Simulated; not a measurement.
**Polymorphs of AlClF₂**

Method: DFT PBE, scalar-relativistic, plane waves, PAW. All cells share a 420 eV cutoff and Γ-centred k meshes spaced at most about 0.3 Å⁻¹ (about 0.25 or finer for metals, 2π included). Spin is collinear in cells that carry moments; the others ran without spin or lost their moments.

Formation energies are uncorrected and refer to the elements' standard structures at the same level (Cl₂, F₂ as molecules).

All energies are static (0 K, no zero-point motion). The comparison covers the computed candidates alone. No dispersion correction is applied, so the spacing and binding between layers, chains or molecules are poorly described (P6_3/mmc at 26.5 Å³/atom, I4/mmm, P4/mmm at 22.3 Å³/atom, P6/mmm at 22.3 Å³/atom, P6_3/mmc at 17.0 Å³/atom and others), and this can change margins and order among such cells. Kohn–Sham gaps at this level usually fall short of measured ones. The zero gap of P6/mmm at 22.3 Å³/atom, P4/mmm at 16.4 Å³/atom may come from the functional, which often closes small gaps. Another magnetic order may lie lower.

Invented guesses were relaxed alike, and ends that match in structure, energy and magnetic state were merged. ΔE counts from the first row. Coordination counts Cl or F atoms around Al (for each partner element, those within 1.25 times its shortest distance or 1.15 times the sum of covalent radii, where it is the nearest in units of that sum or under 1.3; a plus sign parts groups by distance over the sum of covalent radii; the shortest distance is added where it exceeds 1.18 times the sum of covalent radii). The ends were matched against large subsets of the Crystallography Open Database and the Materials Project, so a missing match doesn't prove that a structure is unreported.

| # | reached from | type and space group | atoms | Å³/atom | coordination | ΔE (meV/atom) | gap on mesh (eV) | moments | in databases |
| --- | --- | --- | --- | --- | --- | --- | --- | --- | --- |
| 1 | random cell | P6_3/mmc (No. 194) | 8 | 26.5 | Al 2+3 | 0 | 4.14 | none | no match |
| 2 | random cell | I4/mmm (No. 139) | 4 | 18.5 | Al 2+4 | 18 | 3.93 | none | no match |
| 3 | random cell | P4/mmm (No. 123) | 4 | 22.3 | Al 2+4 | 22 | 3.99 | none | no match |
| 4 | random cell | P6/mmm (No. 191) | 4 | 22.3 | Al 2 | 992 | 0.00 | none | no match |
| 5 | Li2CuP type (P6_3/mmc) | P6_3/mmc (No. 194) | 8 | 17.0 | Al 3 | 1009 | 1.81 | none | no match |
| 6 | HfInPt2 type (P4/mmm) | P4/mmm (No. 123) | 4 | 16.4 | Al 8 from 2.3 Å | 1057 | 0.00 | none | no match |
| 7 | random cell | P6/mmm (No. 191) | 8 | 20.7 | Al 6 from 2.9 Å | 2153 | 0.00 | parallel, 0.7 μB | no match |

The lowest: Space group P6_3/mmc (No. 194), hexagonal, a = 4.300 Å, c = 13.255 Å. Al has 2 F at 1.65 Å and 3 Cl at 2.48 Å; Cl is surrounded by 3 Al at 2.48 Å and 6 F at 2.98 Å; around F lie 1 Al at 1.65 Å and 3 Cl at 2.98 Å. Its energy over the elements is −2.354 eV/atom. Whether it is stable depends on the other phases of the system, which aren't compared here. An observed structure of this formula, if there is one, may be missing.

```yaml
crystal:
  lattice:
    - [4.30042, 0.00000, 0.00000]
    - [-2.15021, 3.72427, 0.00000]
    - [0.00000, 0.00000, 13.25529]
  atoms:
    - { symbol: Al, position: [0.00000, 0.00000, 0.25000] }
    - { symbol: Al, position: [0.00000, 0.00000, 0.75000] }
    - { symbol: Cl, position: [0.33333, 0.66667, 0.75000] }
    - { symbol: Cl, position: [0.66667, 0.33333, 0.25000] }
    - { symbol: F, position: [0.00000, 0.00000, 0.87431] }
    - { symbol: F, position: [0.00000, 0.00000, 0.37431] }
    - { symbol: F, position: [0.00000, 0.00000, 0.12569] }
    - { symbol: F, position: [0.00000, 0.00000, 0.62569] }
```

The second: Space group I4/mmm (No. 139), tetragonal, a = 3.685 Å, c = 10.919 Å. Al is surrounded by 2 F at 1.64 Å and 4 Cl at 2.61 Å; Cl has 4 Al at 2.61 Å and 8 F at 3.08 Å; F has 1 Al at 1.64 Å and 4 Cl at 3.08 Å. Counting Cl or F atoms around Al, the first has Al 2+3 and the second has Al 2+4. Cells relaxed within their symmetry can be saddle points. Some types were kept out of the candidates beforehand, so the set may lack a known form.
